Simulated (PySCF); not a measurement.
## CBrF2⁺ cation (charge +1, singlet; SMILES of the neutral radical: F[C](F)Br): properties at several levels of theory

**Molecular properties.** Highest occupied level: -19.56 eV (HF/def2-TZVPD, PySCF) [1]. Highest occupied level: -14.91 eV (PBE/def2-TZVPD, PySCF) [1]. Highest occupied level: -16.38 eV (PBE0/def2-TZVPD, PySCF) [2]. Mean static polarisability: 28.3 bohr³ (HF/def2-TZVPD, PySCF) [1]. Mean static polarisability: 31.4 bohr³ (PBE/def2-TZVPD, PySCF) [1]. Mean static polarisability: 30.6 bohr³ (PBE0/def2-TZVPD, PySCF) [2]. Orbital gap: 13.79 eV (HF/def2-TZVPD, PySCF) [1]. Orbital gap: 3.93 eV (PBE/def2-TZVPD, PySCF) [1]. Orbital gap: 6.25 eV (PBE0/def2-TZVPD, PySCF) [2].

[1] gas phase, geometry B3LYP-D3(BJ)/def2-SVP. [2] gas phase, geometry PBE-D3(BJ)/def2-SVP.

Read each number with its level of theory.
